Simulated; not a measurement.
**From a trial cell to the properties of LaAt (space group P6_3/mmc, from a cell of LaI)**

Computed with an electronic-structure code (plane waves, PAW, 600 eV cutoff): LDA, scalar-relativistic, no spin polarisation, 10×10×4 k-mesh, Gaussian smearing of 0.05 eV. The datasets are the program's generated set soft_2.

The start was a prototype's sites filled with these elements, not a measured cell.

Starting cell:

```yaml
crystal:
  lattice:
    - [4.35579, 0.00000, 0.00000]
    - [-2.17790, 3.77223, 0.00000]
    - [0.00000, 0.00000, 10.76642]
  atoms:
    - { symbol: La, position: [0.00000, 0.00000, 0.00000] }
    - { symbol: La, position: [0.00000, 0.00000, 0.50000] }
    - { symbol: At, position: [0.33333, 0.66667, 0.25000] }
    - { symbol: At, position: [0.66667, 0.33333, 0.75000] }
```

The first steps of the search for zero pressure:

```tsv
run	level	k-mesh	kind	V (Å³/atom)	P (GPa)	gap on the mesh (eV)
1	LDA	6×6×2	fixed cell	44.23	-7.2	metal
2	LDA	6×6×2	shape and atoms relaxed, volume fixed	44.23	-7.2	metal
```

**Question.** At which volume does LDA reach zero pressure?

**Answer.** 32.80 Å³/atom, about 25.8 % under the start.

The steps that followed:

```tsv
run	level	k-mesh	kind	V (Å³/atom)	P (GPa)	E − E(final) (meV/atom)	gap on the mesh (eV)
3	LDA	6×6×2	shape and atoms relaxed, volume fixed	42.11	-6.8	–	metal
4	LDA	6×6×2	shape and atoms relaxed, volume fixed	40.00	-6.2	–	metal
5	LDA	6×6×2	shape and atoms relaxed, volume fixed	38.00	-5.2	–	metal
6	LDA	6×6×2	shape and atoms relaxed, volume fixed	36.10	-3.9	–	metal
7	LDA	6×6×2	shape and atoms relaxed, volume fixed	34.30	-2.0	–	metal
8	LDA	6×6×2	shape and atoms relaxed, volume fixed	32.77	0.1	–	metal
9	LDA	10×10×4	shape and atoms relaxed, volume fixed	32.77	0.1	0.0	metal
10	LDA	10×10×4	shape and atoms relaxed, volume fixed	32.90	-0.1	0.0	metal
11	LDA	10×10×4	shape and atoms relaxed, volume fixed	32.80	0.0	0.0	metal
```

The cell is relaxed to zero pressure at this level.

The final structure (symmetry read at 0.01 Å). It takes space group P6_3/mmc (No. 194, hexagonal). Conventional cell: a = 3.936 Å, b = 3.936 Å, c = 9.779 Å, α = 90.00°, β = 90.00°, γ = 120.00°. La (site symmetry -3m) has 6 At at 3.34 Å as nearest neighbours. Around At (site symmetry -6m2) lie 6 La at 3.34 Å. (Shells end 15 % past the nearest neighbour.)

| atom | site | symmetry | x | y | z |
| --- | --- | --- | --- | --- | --- |
| La | 2a | -3m. | 0.0000 | 0.0000 | 0.0000 |
| At | 2c | -6m2 | 0.3333 | 0.6667 | 0.2500 |

- At the final geometry the gap, band path included, is zero (metallic).
- Against the elements' standard states, run alike and uncorrected, the formation energy is -0.94 eV/atom.
- The runs in the table took roughly 16 core-minutes.

**Reading the result.**

A formal count (La³⁺, At⁻) leaves 2 electrons a formula unit beyond the anions' closed shells. They go into the bands above the anion p states, which fits the metal found.

For elements this heavy, spin–orbit coupling would shift levels and gaps; it isn't included here. The cutoff lies a little under the one recommended for one of the datasets.
